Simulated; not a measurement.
How far is this Al3Pd2 from the hull?

All numbers below come from DFT PBE, scalar-relativistic, plane waves, PAW. All cells share a 420 eV cutoff and Γ-centred k meshes spaced at most about 0.3 Å⁻¹ (about 0.25 or finer for metals, 2π included). No spin polarisation.

Energies over the elements count from the elements' standard structures at the same level, with no fitted energy shifts.

These are static total energies at zero pressure.

The competitors are the elements and 9 reference phases of this chemical system (from databases or known types, among them Al21Pd8, Al2Pd, Al3Pd, Al3Pd2, Al3Pd5, AlPd, AlPd2, AlPd3), relaxed at the same level; other known phases may be missing.

The candidate was reached from: P2Rh3 type (P-4m2).

```cif
data_structure
_symmetry_space_group_name_H-M 'P-4m2'
_symmetry_Int_Tables_number 115
_cell_length_a 3.2033
_cell_length_b 3.2033
_cell_length_c 8.1001
_cell_angle_alpha 90.000
_cell_angle_beta 90.000
_cell_angle_gamma 90.000
_cell_volume 83.11
loop_
_atom_site_label
_atom_site_type_symbol
_atom_site_symmetry_multiplicity
_atom_site_Wyckoff_symbol
_atom_site_fract_x
_atom_site_fract_y
_atom_site_fract_z
_atom_site_occupancy
Al1 Al 1 a 0.00000 0.00000 0.00000 1
Al2 Al 2 g 0.50000 0.00000 0.60491 1
Pd1 Pd 2 g 0.50000 0.00000 0.25320 1
```

Question: Where does it stand against these competitors?

Answer: Not the lowest form: another structure of the same formula lies lower. Its formation energy is -0.537 eV/atom. The lowest competing phase at this composition is this:

```tsv
phase	space group	source	share of atoms	ΔE_f (eV/atom)
Al3Pd2	P-3m1 (No. 164)	Materials Project	1.0000	-0.764
```

The candidate lies 0.23 eV/atom above this phase. The candidate matches no cell in the subsets of the Crystallography Open Database and the Materials Project at hand. A phase this far over the hull is unlikely to be made.
